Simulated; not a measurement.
## What DFT gives for ZrZn

```yaml
crystal:
  lattice:
    - [3.07629, 0.00000, 0.00000]
    - [-1.53815, 2.66415, 0.00000]
    - [-1.53815, 0.88805, 8.21696]
  atoms:
    - { symbol: Zr, position: [0.20920, 0.79080, 0.62760] }
    - { symbol: Zr, position: [0.79080, 0.20920, 0.37240] }
    - { symbol: Zn, position: [0.39170, 0.60830, 0.17510] }
    - { symbol: Zn, position: [0.60830, 0.39170, 0.82490] }
```

The numbers come from plane-wave PAW DFT: PBE, no spin polarisation, 420 eV, 10×10×10 Γ-centred k points, fermi-dirac occupations (width 0.0918 eV). Nothing was relaxed.

- Forces: The largest is on Zn4 (and as large on other atoms): 6.06 eV/Å, components (0.00, 0.00, 6.06). It makes 132° with the line to a nearest neighbour, Zr1 at 2.40 Å.
- Charges: Bader charges in e: Zr +0.41, Zn -0.41. In the mean Zr gives up most and Zn takes most.
- Formation energy: 1.11 eV an atom against the elements' usual phases (free molecules for gases, crystals otherwise, with no correction for O₂ or N₂), so at this geometry it isn't bound against them. Relaxing would lower it.
- Stress: The pressure is 45.6 GPa (compression positive), so with the atoms held at these fractions the cell would first expand; the forces are large, so a full relaxation may end otherwise. The principal stresses 40.3, 40.3, 56.2 GPa differ, so its shape would change too.
- Contacts: Zr–Zn at 2.40 Å: least valence density 0.45 e/Å³ and ELF 0.26 there. Zr–Zr at 2.75 Å: least valence density 0.28 e/Å³ and ELF 0.12 there. Both are smooth PAW fields, read partly inside the augmentation spheres.
- Electronic structure: It is a metal, with about 2.4 states/eV a cell as the mean within 0.25 eV of the Fermi level, mostly Zr d (72 %).

Origin: a known structure type with other elements, at an estimated volume, so it need not be a known compound. Caveats: atoms or cell far from equilibrium.

Timing: the run behind this (4 atoms in its input) took 59 s of wall time on one thread (processor not recorded). The program was a development build.
